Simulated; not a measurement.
Input:

MgSe:
```
MgSe
1.0
    0.00000     2.73607     2.73607
    2.73607     0.00000     2.73607
    2.73607     2.73607     0.00000
Mg Se
1 1
Cartesian
  2.73607   2.73607   2.73607
  0.00000   0.00000   0.00000
```

This is the r²SCAN-relaxed structure.

All from r²SCAN in a plane-wave PAW code, unless another level is named. Predict the formation energy from the elements (no fitted shifts).

-1461 meV/atom.

And the band gap?

2.48 eV (indirect).

And the smallest direct gap on the standard path?

3.44 eV.

Next, the hole effective mass, band 3 of 3 at the edge?

0.20 along [100], 0.16 along [110], 0.15 along [111] (mₑ).

Give the valence-band maximum.

at Γ.

Space group Fm-3m (rock salt). Symmetry was held in the r²SCAN relaxation. The references are the lowest solids computed at this level, not always the standard phases. Spin–orbit coupling is left out wherever it is not named.

Potentials: the later of the program's two PAW sets.
